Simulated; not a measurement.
# Notes on a calculation: RaTe in the CsCl-type structure

Method: PBE, scalar-relativistic; no spin polarisation; PAW, 600 eV, 8×8×8 k-mesh, Gaussian smearing of 0.05 eV. The datasets are the program's generated set soft_2.

This is a trial structure: the heavier alkaline earths' oxides and chalcogenides take the rock-salt structure.

Starting cell:

```cif
data_structure
_symmetry_space_group_name_H-M 'P 1'
_symmetry_Int_Tables_number 1
_cell_length_a 4.4902
_cell_length_b 4.4902
_cell_length_c 4.4902
_cell_angle_alpha 90.000
_cell_angle_beta 90.000
_cell_angle_gamma 90.000
_cell_volume 90.53
loop_
_atom_site_label
_atom_site_type_symbol
_atom_site_fract_x
_atom_site_fract_y
_atom_site_fract_z
_atom_site_occupancy
Ra1 Ra 0.00000 0.00000 0.00000 1
Te1 Te 0.50000 0.50000 0.50000 1
```

The first steps of the search for zero pressure:

```csv
run,level,k-mesh,kind,V (Å³/atom),P (GPa),gap on the mesh (eV)
1,PBE,8×8×8,fixed cell,45.26,-2.3,1.18
```

**Question.** At which volume does PBE reach zero pressure?

**Answer.** 41.06 Å³/atom, about 9.3 % under the start.

The steps that followed:

```csv
run,level,k-mesh,kind,V (Å³/atom),P (GPa),E − E(final) (meV/atom),gap on the mesh (eV)
2,PBE,8×8×8,fixed cell,44.56,-2.0,23.8,1.18
3,PBE,8×8×8,fixed cell,42.33,-0.8,3.5,1.17
4,PBE,8×8×8,fixed cell,41.06,0.0,0.0,1.16
```

The cell is relaxed to zero pressure at this level.

The final structure (symmetry read at 0.01 Å). It takes space group Pm-3m (No. 221, cubic). Conventional cell: a = 4.346 Å, b = 4.346 Å, c = 4.346 Å, α = 90.00°, β = 90.00°, γ = 90.00°. Around Ra (site symmetry m-3m) lie 8 Te at 3.76 Å. Te (site symmetry m-3m) has 8 Ra at 3.76 Å as nearest neighbours. (Shells end 15 % past the nearest neighbour.)

At the final geometry the gap, band path included, is 1.16 eV. The equation of state gives B0 = 30 GPa and B0′ = 4.4. The elastic tensor is positive definite (smallest eigenvalue 8.6 GPa). Against the elements' standard states, run alike and uncorrected, the formation energy is -1.55 eV/atom. The runs in the table took roughly 0.7 core-minutes.

**What lies behind the numbers.**

Shannon's ionic radii give a check on the bond lengths: Ra²⁺ with 8 neighbours 1.48 Å + Te²⁻ 2.21 Å (six-fold value) = 3.69 Å against a computed mean of 3.76 Å. Sums and bonds agree within 3 %, so ion sizes set the bond lengths.

Bader charges against formal ones: Ra +1.35 (+2), Te −1.35 (−2). The cations give up 68 % of the formal charge; Bader charges stay under formal ones because the anions' density reaches into the cations' basins.

Kohn–Sham gaps of semilocal functionals lie under measured ones, often by a third or more. Scalar-relativistic only: spin–orbit splittings of the heavy atoms' levels are missing.
